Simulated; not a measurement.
Trial structures of RbLuS2

RbLuS2 was placed in 6 structures, taken from a database of computed structures, borrowed from other compounds or built from prototypes, and relaxed with PBEsol and then r2SCAN+rVV10, symmetry kept. Energies are static, from a final single point; gaps are the least over its mesh and special points. Computed values for non-magnetic cells; some structures come from databases, others from prototypes and may be hypothetical.

| start | ends in | volume (Å³/atom) | energy, r2SCAN+rVV10 (meV/atom) | gap, r2SCAN+rVV10 (eV) | shaken (PBEsol) |
| --- | --- | --- | --- | --- | --- |
| LiScO2 type (No. 141) | I4_1/amd | 25.91 | 313 | 2.30 | falls 133 meV |
| MgZrN2 type (No. 141) | I4_1/amd | 25.91 | 313 | 2.30 | falls 133 meV |
| CaCeN2 type (No. 123) | P4/mmm | 25.19 | 648 | 0.52 | falls 590 meV |
| NaAlTe2 type (No. 140) | I4/mcm | 28.11 | 262 | 2.99 | returns (8 atoms) |
| GaCuS2 type (No. 122) | I-42d | 32.25 | 253 | 3.53 | falls 14 meV |
| database cell R-3m (4 atoms) | R-3m | 25.69 | 0 | 2.58 | returns (8 atoms) |

Energies count from the lowest cell; the last column tells what a randomly displaced small cell does when relaxed without symmetry, which tests only the distortions that fit it.

Of the symmetric cells the lowest is the one started from database cell R-3m (4 atoms), which ends in R-3m (No. 166), 253 meV an atom below the next (GaCuS2 type (No. 122)). Other structures, not tried here, could lie lower.

The start from LiScO2 type (No. 141) relaxes into the same structure as MgZrN2 type (No. 141). The falls are PBEsol's, in meV an atom on the shaken cell's own mesh; a cell that falls isn't a minimum, and its place in the table may change once it distorts.

The cells in order of energy (the first three):
- database cell R-3m (4 atoms): R-3m, 25.69 Å³ an atom. Around Rb lie 6 S at 3.28 Å; around Lu lie 6 S at 2.70 Å; around S lie 3 Lu at 2.70 Å and 3 Rb at 3.28 Å.
- GaCuS2 type (No. 122): I-42d, 32.25 Å³ an atom. Around Rb lie 4 S at 3.29 Å; around Lu lie 4 S at 2.53 Å; around S lie 2 Lu at 2.53 Å and 2 Rb at 3.29 Å.
- NaAlTe2 type (No. 140): I4/mcm, 28.11 Å³ an atom. Around Rb lie 8 S at 3.47 Å and 2 Rb at 3.51 Å; around Lu lie 4 S at 2.56 Å; around S lie 2 Lu at 2.56 Å and 4 Rb at 3.47 Å.

The lowest symmetric cell:
```
Rb Lu S
1.0
     1.97595    1.14081    7.59838
    -1.97595    1.14081    7.59838
     0.00000   -2.28163    7.59838
Rb Lu S
1 1 2
Direct
  0.00000 0.00000 0.00000
  0.50000 0.50000 0.50000
  0.23017 0.23017 0.23017
  0.76983 0.76983 0.76983
```

The runs are scalar-relativistic, without spin-orbit coupling.

Wall time of the runs with 4 to 8 atoms in the input: r2SCAN+rVV10 single point (6 runs), 7.8 to 42 s each; r2SCAN+rVV10 relaxation (6 runs), 17 s to 1.8 min each; PBEsol relaxation (12 runs), 4.6 s to 5.8 min each. They ran on 2 to 4 threads of various AMD EPYC and Arm Neoverse processors. Launch command of the longest: `dft run input.yaml --threads 2 --pin off --max-ram 2211MiB --backend cpu --events-out ev --progress --plain --runs-dir out`. Each time covers all that its run computed. The hosts were shared, and the program was a development build.
